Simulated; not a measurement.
Na₂Te:
```xyz
3
Lattice="0.0000 3.6393 3.6393 3.6393 0.0000 3.6393 3.6393 3.6393 0.0000" Properties=species:S:1:pos:R:3 pbc="T T T"
Na     1.8197     1.8197     1.8197
Na     5.4590     5.4590     5.4590
Te     0.0000     0.0000     0.0000
```

Relaxed with r²SCAN. Independent-particle spectrum: no excitons, no local fields, no scissors shift; 0.1 eV broadening; ε₁ of the summed bands alone.

**Question.** Tabulate the dielectric function from r²SCAN in a plane-wave PAW code.

**Answer.** 

```csv
E (eV),ε₁ xx,ε₂ xx
0.0,4.15,0.00
0.3,4.16,0.00
0.6,4.20,0.00
0.9,4.25,0.00
1.2,4.33,0.00
1.5,4.45,0.00
1.8,4.61,0.00
2.1,4.83,0.00
2.4,5.16,0.00
2.7,5.83,0.24
3.0,6.01,0.78
3.3,6.26,1.07
3.6,6.77,1.36
3.9,7.96,1.84
4.2,9.40,4.67
4.5,6.18,8.59
4.8,2.79,7.92
5.1,1.28,5.44
5.4,4.78,3.70
5.7,4.14,7.63
6.0,0.45,8.18
6.3,-0.41,6.60
6.6,-2.01,6.18
6.9,-1.60,4.89
7.2,-2.96,4.01
7.5,-2.05,2.87
7.8,-1.92,2.31
8.1,-1.73,1.94
8.4,-1.51,1.53
8.7,-1.34,1.19
9.0,-0.96,0.87
9.3,-0.79,0.81
9.6,-0.50,0.73
9.9,-0.42,0.73
10.2,-0.30,0.63
10.5,-0.14,0.59
10.8,-0.03,0.59
11.1,0.05,0.61
11.4,0.07,0.66
11.7,0.11,0.59
12.0,0.25,0.70
```

**Question.** From ε at 4.1 eV (xx: 9.13 + 3.49i), find n, k, the normal reflectivity and the absorption coefficient.

**Answer.** n = 3.07, k = 0.568, R = 27 %, α = 2kE/ħc = 240000 cm⁻¹.

With all bands, ε∞ without local fields is 4.22.

Space group Fm-3m (anti-fluorite). The first step of the workflow began from a Materials Project structure, measured or hypothetical; the Crystallography Open Database files this formula in space group No. 225, but the cells were not matched. Its standing as an ambient phase is unchecked. Symmetry was held in the r²SCAN relaxation; its stability against distortions is not shown here. Scalar-relativistic: spin–orbit coupling is off unless named, which matters more the heavier the elements.

Potentials: the later of the program's two PAW sets.
